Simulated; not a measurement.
Input:

Input:
```yaml
crystal:
  lattice:
    - [3.7556783717, -2.2981415399, 0.0]
    - [3.7556783717, 2.2981415399, 0.0]
    - [0.0, 0.0, 9.7840928928]
  atoms:
    - { symbol: I, position: [0.8411559906, 0.1588440094, 0.1204752432] }
    - { symbol: I, position: [0.1588440094, 0.8411559906, 0.8795247568] }
    - { symbol: I, position: [0.3411559906, 0.6588440094, 0.3795247568] }
    - { symbol: I, position: [0.6588440094, 0.3411559906, 0.6204752432] }
kpoints:
  mp_grid: { grid: [7, 7, 3] }
hamiltonian:
  xc: r2scan
  dispersion: d4
  pseudopotentials: { kind: paw }
scf:
  occupations: { method: gaussian, width: 0.01 }
relax:
  f_tol: 0.01
  max_steps: 60
  cell: { stress_tol: 0.004 }
output: { eigenvalues: true }
```

Output (shortened):

```
Pseudopotential: I, paw, valence charge 17
Functional definition: r2SCAN
Crystal: 4 atoms, lattice volume = 168.895 Å³
Basis set: ecut = 500 eV, 4275 PW (Γ), exchange–correlation on 144×144×288 points (64 copies of the dense FFT grid, shifted against one another)
Bands: 41, of which v1, the nominal top of the filled ones, is band 34 counted from 1 (33 counted from 0)
Symmetry: 8 space group operations
Space group: Cmce (ITA 64), of the structure as read, at distance tolerance 5.5e-5 Å
k-points: 32 of 147
SCF 1 converged in 7 iterations: F = -30112.561816 eV  dr2 = 8.57e-9
relax step   1: F+E_penalty+E_count = -30112.56181631 eV  Δ(F+E_penalty+E_count) = +0.000e0 eV  max|allowed force component| = 4.302e-3 eV/Å  Δτ_max = 0.0000 Å  P = -0.010 GPa  Ω = 168.895 Å³  (7 SCF iters, dr2 threshold 1.00e-7 eV, accepted)
Crystal: 4 atoms, lattice volume = 168.740 Å³
Basis set: ecut = 500 eV, 4267 PW (Γ), exchange–correlation on 144×144×288 points (64 copies of the dense FFT grid, shifted against one another)
SCF 2 converged in 5 iterations: F = -30112.561843 eV  dr2 = 7.28e-10
relax step   2: F+E_penalty+E_count = -30112.56184348 eV  Δ(F+E_penalty+E_count) = -2.718e-5 eV  max|allowed force component| = 4.210e-3 eV/Å  Δτ_max = 0.0023 Å  P = -0.001 GPa  Ω = 168.740 Å³  energy of the carried Pulay correction = +2.153e-5 eV  (5 SCF …
Crystal: 4 atoms, lattice volume = 168.770 Å³
SCF 3 converged in 6 iterations: F = -30112.561849 eV  dr2 = 1.66e-11
relax step   3: F+E_penalty+E_count = -30112.56184851 eV  Δ(F+E_penalty+E_count) = -5.029e-6 eV  max|allowed force component| = 6.395e-4 eV/Å  Δτ_max = 0.0011 Å  P = -0.001 GPa  Ω = 168.770 Å³  energy of the carried Pulay correction = +1.732e-5 eV  (6 SCF …
Crystal: 4 atoms, lattice volume = 168.799 Å³
SCF 4 converged in 6 iterations: F = -30112.561848 eV  dr2 = 2.03e-11
relax step   4: F+E_penalty+E_count = -30112.56184813 eV  Δ(F+E_penalty+E_count) = +3.824e-7 eV  max|allowed force component| = 8.910e-4 eV/Å  Δτ_max = 0.0008 Å  P = -0.009 GPa  Ω = 168.799 Å³  energy of the carried Pulay correction = +1.369e-5 eV  (6 SCF …
Crystal: 4 atoms, lattice volume = 168.771 Å³
SCF 5 converged in 4 iterations: F = -30112.561854 eV  dr2 = 7.96e-11
relax step   5: F+E_penalty+E_count = -30112.56185418 eV  Δ(F+E_penalty+E_count) = -6.054e-6 eV  max|allowed force component| = 2.735e-4 eV/Å  Δτ_max = 0.0001 Å  P = -0.003 GPa  Ω = 168.771 Å³  energy of the carried Pulay correction = +1.766e-5 eV  (4 SCF …
Crystal: 4 atoms, lattice volume = 168.741 Å³
SCF 6 converged in 4 iterations: F = -30112.561859 eV  dr2 = 5.57e-11
relax step   6: F+E_penalty+E_count = -30112.56185922 eV  Δ(F+E_penalty+E_count) = -5.031e-6 eV  max|allowed force component| = 5.864e-5 eV/Å  Δτ_max = 0.0001 Å  P = +0.000 GPa  Ω = 168.741 Å³  energy of the carried Pulay correction = +2.182e-5 eV  (4 SCF …
Crystal: 4 atoms, lattice volume = 168.741 Å³
SCF 7 converged in 7 iterations: F = -30112.561836 eV  dr2 = 1.08e-14
relax step   7: F+E_penalty+E_count = -30112.56183578 eV  Δ(F+E_penalty+E_count) = +2.344e-5 eV  max|allowed force component| = 5.957e-5 eV/Å  Δτ_max = 0.0000 Å  P = +0.000 GPa  Ω = 168.741 Å³  stress off target by 1.57e-3 GPa  SCF on the basis re-selected at …
SCF converged after 7 iterations
Stability not checked: this state was not tested for a lower state beside it, because too few of the mixer's solves of this state at the end of the SCF gave a …
Free energy (F): -30112.561836 eV
Harris-Foulkes:  -30112.561836 eV  (|F-HF|=1.46e-11)
Internal energy: -30112.561836 eV  (E = F + TS)
E sigma→0 (E₀):  -30112.561836 eV
Fermi energy:    5.342515 eV
--- Per-component energies (eV) ---
  E_band       = -1645.573479
  E_kinetic    = 752.212267
  E_local      = -8135.938863  (includes V_loc(G=0)·N_el)
  E_nonlocal   = -367.663399
  E_hartree    = 4163.554320
  E_xc         = -482.009312
  E_vxc        = -556.636824  (∫ρ·V_xc dr)
  E_paw        = -19347.736280  (= ΣΔE_a)
  E_vpaw       = -1697.391225  (= ΣTr[D̂ρ^β])
  E_aug_tail   = -0.000118  (compensation charges beyond the density's cutoff)
  E_vtau       = 32.736047  (kinetic-family band-sum trace: ∫τ·v_τ [+ j·A + Jᵃ·Aᵃ] dr)
  E_ewald      = -6694.794068
  E_disp       = -0.478596  (pairwise vdW)
  E_core_change = 0.292212  (= ΣΔE_core)
  E_smearing   =  0.000000  (= −TS)
  E_closure    =  0.000000  (closes the sum)
  Σ components = -30112.561836   (vs F -30112.561836, Δ=0.00e0)
--- Forces (eV/Å), atoms counted from 1 ---
  atom   1  I      0.00000000     0.00005957     0.00003849
  atom   2  I      0.00000000    -0.00005957    -0.00003849
  atom   3  I      0.00000000     0.00005957    -0.00003849
  atom   4  I      0.00000000    -0.00005957     0.00003849
  max |Σ_I F_I| component: 1.73e-18 eV/Å
--- Stress (GPa, compression-positive) ---
        0.001566       0.000000       0.000000
        0.000000      -0.000947       0.000000
        0.000000       0.000000       0.000253
  P = ⅓ Tr σ = 0.0003 GPa (0.003 kbar)
--- Band table (eV; the first three rows and the last of 32) ---
  k-point 0: bands = ["-41.1654", "-41.1592", "-41.0791", "-41.0731", "-41.0592", "-41.0541", "-41.0351", "-41.0305", "-40.9910", "-40.9903", "-40.9671", "-40.9664", "-40.7139", "-40.7134", "-40.7121", "-40.7120", "-40.7114", "-40.7108", "-40.7086", …
  k-point 1: bands = ["-41.1639", "-41.1608", "-41.0774", "-41.0744", "-41.0581", "-41.0556", "-41.0337", "-41.0314", "-40.9909", "-40.9905", "-40.9669", "-40.9666", "-40.7138", "-40.7135", "-40.7118", "-40.7118", "-40.7115", "-40.7112", "-40.7081", …
  k-point 2: bands = ["-41.1650", "-41.1594", "-41.0788", "-41.0734", "-41.0589", "-41.0543", "-41.0348", "-41.0307", "-40.9910", "-40.9903", "-40.9671", "-40.9664", "-40.7139", "-40.7134", "-40.7119", "-40.7119", "-40.7114", "-40.7107", "-40.7086", …
  k-point 31: bands = ["-41.1637", "-41.1609", "-41.0773", "-41.0746", "-41.0579", "-41.0557", "-41.0336", "-41.0316", "-40.9909", "-40.9905", "-40.9669", "-40.9665", "-40.7135", "-40.7133", "-40.7116", "-40.7115", "-40.7114", "-40.7110", "-40.7081", …
--- Relaxed structure (6 steps of the walk, 6 accepted, 1 SCFs on fresh bases) ---
  F+E_penalty+E_count = -30112.56183578 eV   max|allowed force component| = 5.957e-5 eV/Å   (the final SCF, on the basis selected at the relaxed cell)
  cell:  # Å, volume = 168.7408 Å³
    - [3.755405620406642, -2.2945276080506156, 0.0]
    - [3.755405620406642, 2.2945276080506156, 0.0]
    - [0.0, 0.0, 9.791291858352572]
  atoms:
    - { symbol: I, position: [0.8410821934722021, 0.15891780652779786, 0.12042200021314363] }
    - { symbol: I, position: [0.15891780652779786, 0.8410821934722021, 0.8795779997868566] }
    - { symbol: I, position: [0.3410821934722021, 0.6589178065277979, 0.3795779997868563] }
    - { symbol: I, position: [0.6589178065277979, 0.3410821934722021, 0.6204220002131436] }
```

Cost: roughly 3 core-minutes on shared cores.

The cell was relaxed with r²SCAN+D4 under the symmetry of its start. Spin–orbit coupling is left out wherever it is not named.

Potentials: the later of the program's two PAW sets.

The program is a plane-wave DFT code.
